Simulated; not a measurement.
The relaxed structure here is a generated cell of Ru: the first start was made by placing the elements on the sites of a structure type, and the end was not matched to a known phase here, so it may be hypothetical. Known forms of Ru include space group No. 194.

One stationary structure of Ru. Space group Pm-3n (No. 223). Computed with PBEsol (plane waves to 420 eV, PAW, scalar-relativistic).

```xyz
8
Lattice="4.7900 0.0000 0.0000 0.0000 4.7900 0.0000 0.0000 0.0000 4.7900" Properties=species:S:1:pos:R:3 pbc="T T T"
Ru     1.1975     0.0000     2.3950
Ru     3.5925     0.0000     2.3950
Ru     0.0000     2.3950     1.1975
Ru     0.0000     2.3950     3.5925
Ru     2.3950     1.1975     0.0000
Ru     2.3950     3.5925     0.0000
Ru     0.0000     0.0000     0.0000
Ru     2.3950     2.3950     2.3950
```

| Quantity | Result |
|---|---|
| Volume per atom | 13.74 Å³ |
| Band gap | zero (metallic) |
| Density of states at the Fermi level | about 1.4 states/eV/atom (0.05 eV Fermi–Dirac broadening, 10×10×10 k-mesh) |
| Shortest distances | Ru–Ru 2.40 Å |
| k-mesh | 10×10×10 |

No spin polarisation in the result.

The run could not lose the symmetry of its start: the end is stationary, and may be a saddle point rather than a minimum.

All atoms sit on sites fixed by symmetry, so only the cell could relax.
